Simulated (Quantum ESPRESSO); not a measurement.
Electric field gradients in AlBO3

```
CELL_PARAMETERS angstrom
      2.25274     1.30062     4.63431
     -2.25274     1.30062     4.63431
      0.00000    -2.60124     4.63431
ATOMIC_POSITIONS crystal
  Al 0.50000 0.50000 0.50000
  Al 0.00000 0.00000 0.00000
  B  0.75000 0.75000 0.75000
  B  0.25000 0.25000 0.25000
  O  0.75000 0.44209 0.05791
  O  0.25000 0.55791 0.94209
  O  0.05791 0.75000 0.44209
  O  0.94209 0.25000 0.55791
  O  0.44209 0.05791 0.75000
  O  0.55791 0.94209 0.25000
```
The cell comes from the Materials Project (a computed structure). It is AlBO3 in R-3c; whether this form has been observed was not checked. Stability against distortions was not tested.

Principal values are ordered |Vxx| ≤ |Vyy| ≤ |Vzz|, η = (Vxx − Vyy)/Vzz, and C_Q = eQVzz/h is given by its size. Cores are frozen. Against all-electron runs on small test molecules, this scheme's |Vzz| missed by −7 % on Al, +19 % on B, −2 to +6 % on O.

Quadrupole moments taken as inputs (sizes, barn, from the tables of PySCF and pymatgen): ²⁷Al 0.1466, ¹¹B 0.0406, ¹⁷O 0.0256.

Question: What do the calculations give at each independent site (field gradients by PBE PAW (JTH datasets; density from pw.x of a modified build of Quantum ESPRESSO, gradients reconstructed from it by a script), 22.5 Ha, k-mesh 6×6×6 through Γ)?

Answer: 
```tsv
site	site symmetry	Vzz (a.u.)	η_Q	∣C_Q∣ (MHz)
Al (atoms 1, 2)	-3	-0.044	0.00	1.51 (²⁷Al)
B (atoms 3, 4)	32	0.358	0.00	3.41 (¹¹B)
O (atoms 5, 6, 7, 8, 9, 10)	2	-0.849	0.40	5.11 (¹⁷O)
```
